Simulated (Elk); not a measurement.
## Magneto-optics of Mn₃Sb (Pm-3m)

```
Mn Sb
1.0
     4.00170    0.00000    0.00000
     0.00000    4.00170    0.00000
     0.00000    0.00000    4.00170
Mn Sb
3 1
Cartesian
  0.0000 2.0008 2.0008
  2.0008 0.0000 2.0008
  2.0008 2.0008 0.0000
  0.0000 0.0000 0.0000
```

The geometry is a structure as deposited in COD, held fixed and not relaxed.

Settings: LDA, 6×6×6 k mesh, Fermi–Dirac smearing of 0.05 eV. Elk is version 11.2.3 with local patches, all-electron APW+lo. Site moments are integrated in spheres about the atoms. Seed fields start moments on Mn1↑, Mn2↑, Mn3↑.

Spin–orbit coupling is on, with moments along z. The ground state is converged again, to looser thresholds, on a 10×10×10 mesh, where the moments are read and the optical conductivity of independent particles is summed with a Lorentzian width of 0.3 eV and a Drude term of the same width. θ + iε = −σxy/(σxx √(1 + 4πiσxx/ω)) for light along z, polarised along x, and the spin magnetisation along +z, which has the majority spins' angular momentum along −z.

Site moments (μB): Mn1 2.43, Mn2 2.43, Mn3 2.44, Sb4 -0.13. Cell moment 7.30 μB. Orbital moments in the spheres (μB, signed like the spin moments): Mn1 +0.017, Mn2 +0.017, Mn3 +0.024, Sb4 -0.001.

Q: Where is the Kerr rotation largest under 7 eV, and what does the spectrum look like?

A: -0.38° at 4.9 eV.
```
ħω (eV)  rotation θ (°)  ellipticity ε (°)  Re σxx (10¹⁵ s⁻¹)  ω Im σxy (10³⁰ s⁻²)
   0.40          -0.177             +0.183               4.28               +0.013
   0.70          -0.303             +0.108               4.47               +0.043
   1.00          -0.316             +0.052               5.54               +0.111
   1.30          -0.328             +0.041               6.63               +0.294
   1.60          -0.365             -0.022               6.19               +0.506
   1.90          -0.327             -0.057               5.33               +0.448
   2.20          -0.335             -0.072               4.68               +0.408
   2.49          -0.332             -0.130               4.50               +0.414
   2.79          -0.248             -0.144               4.80               +0.385
   3.09          -0.255             -0.083               5.05               +0.396
   3.39          -0.278             -0.114               5.07               +0.481
   3.69          -0.251             -0.098               5.13               +0.458
   3.99          -0.322             -0.095               5.28               +0.604
   4.29          -0.336             -0.154               5.51               +0.774
   4.59          -0.329             -0.185               5.44               +0.813
   4.89          -0.384             -0.258               5.40               +1.009
   5.19          -0.314             -0.427               5.52               +1.075
   5.49          -0.087             -0.454               5.54               +0.570
   5.79          -0.042             -0.304               5.57               +0.308
   6.09          -0.042             -0.322               5.46               +0.256
   6.39          +0.037             -0.303               5.28               -0.054
   6.68          +0.086             -0.218               4.86               -0.259
   6.98          +0.110             -0.136               4.57               -0.297
```

Elk makes no search for lower states. An unnamed-code run of the same cell ends with similar spin moments, but no second code checked the orbital moments or the optical spectrum, which moves with the basis, the empty states and the mesh. Elk adds the coupling by second variation, which makes splittings of heavy p states low. None of this fixes the real material's magnetic order: only patterns that fit the cell were computed, without spin fluctuations and on one mesh and smearing, with a functional that can overstate moments.

Time and hardware: the Elk run behind this (4 atoms in its input) took 17 min on 2 threads of Arm Neoverse V1. The command was `OMP_NUM_THREADS=2 elk`. The host was shared, so the time is rough.
